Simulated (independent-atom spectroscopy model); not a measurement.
Simulated for a thin foil from relativistic binary-encounter-Bethe cross sections with tabulated yields, Coster-Kronig feeding and branching; no absorption or detector response. Only a fixed set of main lines is modelled (Kα, Kβ; from Sc Lℓ, Lη, Lα, Lβ1-4,6,15, Lγ1-3; from Gd Mα and Mβ, which are rough), and Siegbahn partners within 80 eV are merged at their weighted mean. Lines under 0.5 % are left out. Conditions: 200 keV beam, spectrum up to 40 keV.

Task: Which composition gives this spectrum?

| energy (keV) | relative intensity |
| --- | --- |
| 1.293 | 4.3 |
| 1.339 | 1.6 |
| 1.481 | 100.0 |
| 1.523 | 0.50 |
| 1.526 | 43.0 |
| 1.598 | 5.8 |
| 4.633 | 1.2 |
| 5.228 | 30.8 |
| 5.722 | 13.5 |
| 5.723 | 2.0 |
| 5.829 | 3.0 |
| 6.090 | 5.1 |
| 6.604 | 2.3 |
| 6.894 | 1.2 |
| 11.908 | 70.2 |
| 13.290 | 10.7 |
| 13.469 | 0.81 |
| 36.847 | 1.7 |
| 37.361 | 3.0 |

In this model the signal per atom, relative to the largest, is 1.00 for the peak at 1.481, 0.923 for the peak at 5.228.

A. Nd₂Br₃
B. NdBr₂
C. NdBr₃
D. Nd₂Br

Result: C. Assignments: 1.293 Br Lℓ, 1.339 Br Lη, 1.481 Br Lα1,2, 1.523 Br Lβ6, 1.526 Br Lβ1, 1.598 Br Lβ3,4, 4.633 Nd Lℓ, 5.228 Nd Lα1,2, 5.722 Nd Lβ1, 5.723 Nd Lβ4, 5.829 Nd Lβ3, 6.090 Nd Lβ2,15, 6.604 Nd Lγ1, 6.894 Nd Lγ2,3, 11.908 Br Kα1,2, 13.290 Br Kβ1,3, 13.469 Br Kβ2, 36.847 Nd Kα2, 37.361 Nd Kα1. Intensity over signal per atom gives Br 100.0/1.00 ≈ 100, Nd 30.8/0.923 ≈ 33, in the ratio 3 : 1.
